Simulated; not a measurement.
**Calculated with an electronic-structure code: Te2H2Ir, settings compared**

input.yaml:

```yaml
crystal:
  lattice:
    - [-0.107846, 0.0, 4.063999]
    - [6.764573, 0.0, 0.0]
    - [3.328363, 6.104716, 2.031999]
  atoms:
    - { symbol: Ir, position: [0.84746, 0.84746, 0.30508] }
    - { symbol: Ir, position: [0.15254, 0.15254, 0.69492] }
    - { symbol: H, position: [0.162532, 0.675914, 0.67609] }
    - { symbol: H, position: [0.838622, 0.352004, 0.32391] }
    - { symbol: H, position: [0.832, 0.5, 0.0] }
    - { symbol: Te, position: [0.489, 0.115, 0.0] }
    - { symbol: Te, position: [0.2154, 0.5994, 0.5592] }
    - { symbol: Te, position: [0.7746, 0.1586, 0.4408] }
    - { symbol: H, position: [0.25, 0.666, 0.0] }
    - { symbol: Te, position: [0.942, 0.687, 0.0] }
  symmetry: { tolerance: 0.0003 }
kpoints:
  mp_grid: { grid: [5, 5, 5], shift: [0, 0, 0] }
magnetization:
  spin_polarized: false
scf:
  occupations: { method: cold, width: 0.1121 }
hamiltonian:
  pseudopotentials: { kind: paw }
  xc: r2scan
basis:
  ecutwfc: 500
output:
  forces: true
  stress: true
  eigenvalues: true
  write_density: true
  write_potential: true
  elf: true
  volumetric_format: npy
```

The command:

```bash
dft run input.yaml --threads 1 --pin off --max-ram 2560MiB --backend cpu --events-out ev --progress --plain --runs-dir out
```

Origin of the cell: a known structure type with other elements, at an estimated volume, so it need not be a known compound.

Output of this run (shortened):

```
Pseudopotentials: kind: paw
Pseudopotential: Ir, paw, valence charge 17, recommended cutoff 500 eV (meta_gga), Ir.paw
Pseudopotential: H, paw, valence charge 1, recommended cutoff 500 eV (meta_gga), H.paw
Pseudopotential: Te, paw, valence charge 16, recommended cutoff 500 eV (meta_gga), Te.paw
Functional definition: r2SCAN
  exchange = r2scan_x(k0 = k0, k1 = k1, a1 = a1)
  correlation = r2scan_c
Crystal: 10 atoms, lattice volume = 167.826 Å³
Basis set: ecut = 500 eV, 4263 PW (Γ), exchange–correlation on 120×200×216 points (64 copies of the dense FFT grid, shifted against one another)
Bands: 62, of which v1, the nominal top of the filled ones, is band 51 counted from 1 (50 counted from 0)
Symmetry: 2 space group operations
[… 10 lines left out …]
Initial density: superposition of atomic densities (neutral atoms: chi_scale 0, normalization atom), corrected by the library's trained network
Functional: x = r2scan, c = r2scan; τ floored in thin density (d = 2e-4 eV/Å³)
SCF iter   1: F=—  HF=-51922.231879 eV  Δρ=9.62e-3  dr2=1.50e-1  dr2_τ=3.28e-1  defer=45
SCF iter   2: F=—  HF=-51922.195515 eV  S|Δr|=    0.00e0  Δρ=3.38e-3  dr2=1.99e-2  dr2_τ=9.83e-3  defer=152
SCF iter   3: F=—  HF=-51922.193083 eV  S|Δr|=    0.00e0  Δρ=1.54e-3  dr2=4.30e-3  dr2_τ=2.61e-4  defer=152
SCF iter   4: F=—  HF=-51922.192089 eV  S|Δr|=    0.00e0  Δρ=4.29e-4  dr2=3.82e-4  dr2_τ=1.82e-5  defer=152
SCF iter   5: F=—  HF=-51922.192054 eV  S|Δr|=    0.00e0  Δρ=9.67e-5  dr2=2.28e-5  dr2_τ=1.32e-6  defer=152
SCF iter   6: F=—  HF=-51922.191999 eV  S|Δr|=    0.00e0  Δρ=3.68e-5  dr2=3.44e-6  dr2_τ=1.54e-7  defer=152
SCF iter   7: F=—  HF=-51922.191999 eV  S|Δr|=    0.00e0  Δρ=1.24e-5  dr2=3.52e-7  dr2_τ=1.38e-8  defer=152
SCF iter   8: F=-51922.191999 eV  HF=-51922.191999 eV  S|Δr|=    0.00e0  Δρ=2.77e-6  dr2=1.04e-8  dr2_τ=1.69e-9
SCF 1 converged in 8 iterations: F = -51922.191999 eV  dr2 = 1.04e-8
SCF converged after 8 iterations
Stability not checked: this state was not tested for a lower state beside it, because cold or Methfessel-Paxton smearing, or corrected tetrahedra, fill the levels in a way that the test cannot read (fill_not_monotonic; […]
Free energy (F): -51922.191999 eV
Harris-Foulkes:  -51922.191999 eV  (|F-HF|=1.08e-9)
Internal energy: -51922.196273 eV  (E = F + TS)
E sigma→0 (E₀):  -51922.193424 eV
Entropy (-TS):   0.004274 eV (0.427 meV/atom)
Fermi energy:    12.274715 eV
--- Per-component energies (eV) ---
  E_band       = -1574.270993
  E_kinetic    = 2059.223865
  E_local      = -9163.911236  (includes V_loc(G=0)·N_el)
  E_nonlocal   = -1074.933781
  E_hartree    = 4883.604925
  E_xc         = -1016.187277
  E_vxc        = -1176.950706  (∫ρ·V_xc dr)
  E_paw        = -37254.884502  (= ΣΔE_a)
  E_vpaw       = -2057.156071  (= ΣTr[D̂ρ^β])
  E_aug_tail   = -0.002715  (compensation charges beyond the density's cutoff)
  E_vtau       = 72.249310  (kinetic-family band-sum trace: ∫τ·v_τ [+ j·A + Jᵃ·Aᵃ] dr)
  E_ewald      = -10355.611187
  E_core_change = 0.505635  (= ΣΔE_core)
  E_smearing   = 0.004274  (= −TS)
  Σ components = -51922.191999   (vs F -51922.191999, Δ=0.00e0)
[… 6 lines left out …]
  atom   6  Te     0.872155     0.000000    -0.337929
  atom   7  Te   -23.210460   -19.498981    -0.465931
  atom   8  Te   -23.210462    19.498979    -0.465933
  atom   9  H     -2.963815     0.000001    16.837926
  atom  10  Te    16.308275     0.000000   -12.429053
  max |Σ_I F_I| component: 2.17e-5 eV/Å
--- Stress (GPa, compression-positive) ---
       51.875027       0.000001       1.624936
        0.000001      28.376912      -0.000000
        1.624936      -0.000000      19.473211
  P = ⅓ Tr σ = 33.2417 GPa (332.417 kbar)
```

The same input was run again with these changes:

1. `crystal.symmetry` { tolerance: 0.0003 } → { detect: false }
2. `hamiltonian.xc` r2scan → lda
3. `crystal.symmetry` { tolerance: 0.0003 } → { detect: false }; `magnetization` { spin_polarized: false } → { spin_polarized: true } (starts: ferro); typed moments: Ir1 2, Ir2 2, H3 2, H4 2, H5 3, Te6 2, Te7 3, Te8 2, H9 2, Te10 2
4. `basis.xc_grid` default → 4; `hamiltonian.hubbard` default → { sites: [{ species: Ir, l: d, u_eff: 4.0 }], double_counting: fll }

```tsv
run	end	SCF iterations	P (GPa)	max force component (eV/Å)	moment (μB)	ΔE(σ→0) (meV/atom)
base	converged	8	33.24	23.210	–	0
1	converged	8	33.24	23.210	–	0.00
2	converged	8	28.86	23.004	–	–
3	cut by time	14	–	–	–	–
4	converged	11	33.53	23.134	–	–
```

Energies are compared only where functional, datasets, charge and starting cell are the same.

Caveats of the base run: no moments, though an odd count or open d shells may carry them; no spin-orbit coupling, though heavy elements are present; the given cell is far from equilibrium, with atoms too close or a volume far off; the k mesh is coarse if the cell is a metal.

The base run ran for 100 s on 1 thread of Arm Neoverse V2, with other jobs on the host, peak memory 0.84 GiB, from the program's own first density.
